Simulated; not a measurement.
TlBr:
```
CELL_PARAMETERS angstrom
      3.99124     0.00000     0.00000
      0.00000     3.99124     0.00000
      0.00000     0.00000     3.99124
ATOMIC_POSITIONS crystal
  Tl 0.00000 0.00000 0.00000
  Br 0.50000 0.50000 0.50000
```

Relaxed with r²SCAN+D4. Special points in fractions of this cell's reciprocal vectors: Γ (0.000, 0.000, 0.000); X (0.000, 0.500, 0.000); M (0.500, 0.500, 0.000); R (0.500, 0.500, 0.500).

Task: List the band energies nearest the valence-band maximum at these points for the unnamed program at the r²SCAN+D4 level (PAW).

Result: In eV from the valence-band maximum; about four levels below and three above (degenerate sets whole), none deeper than 8.9 eV; points with the same levels are listed once.

```tsv
k	below	above
Γ	-4.56 -1.33 -1.33 -1.33	7.56 7.56 7.70 7.70 7.70
X	-5.53 -0.84 -0.84 0.00	2.32 6.23 6.23
M	-3.70 -2.93 -2.93 -0.76	5.26 5.26 7.85
R	-2.72 -1.96 -1.96 -1.96	2.54 2.54 2.54
```

Space group Pm-3m (CsCl type). The r²SCAN+D4 relaxation kept the symmetry of its start; phonons on a q-mesh show no instability. Scalar-relativistic: spin–orbit coupling is off unless named, which matters more the heavier the elements.

Potentials: the later of the program's two PAW sets.
